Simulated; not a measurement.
YIn:
```
CELL_PARAMETERS angstrom
      3.76787     0.00000     0.00000
      0.00000     3.76787     0.00000
      0.00000     0.00000     3.76787
ATOMIC_POSITIONS crystal
  Y  0.50000 0.50000 0.50000
  In 0.00000 0.00000 0.00000
```

Relaxed with PBE.

**Question.** List the phonon frequencies at the special points (DFPT on a 4×4×4 q-mesh, Fourier-interpolated; the unnamed program at the PBE level (PAW)).

**Answer.** In cm⁻¹; no LO–TO term at Γ, as the run had none.

```json
[
 {"q": "Γ", "frequencies": "0 0 0 126 126 126"},
 {"q": "X", "frequencies": "85 85 101 101 108 145"},
 {"q": "M", "frequencies": "38 38 86 91 175 175"},
 {"q": "R", "frequencies": "114 114 114 136 136 136"}
]
```

Space group Pm-3m (CsCl type). The first step of the workflow began from a Materials Project structure, measured or hypothetical; the Crystallography Open Database files this formula in space group No. 221, but the cells were not matched. Its standing as an ambient phase is unchecked. Symmetry was held in the PBE relaxation; phonons on a q-mesh show no instability. No spin polarisation was allowed. As this level gives no gap, phonon frequencies hold no LO–TO term and depend on the k-mesh and smearing (Fermi–Dirac, 0.1 eV here).

Potentials: the later of the program's two PAW sets.
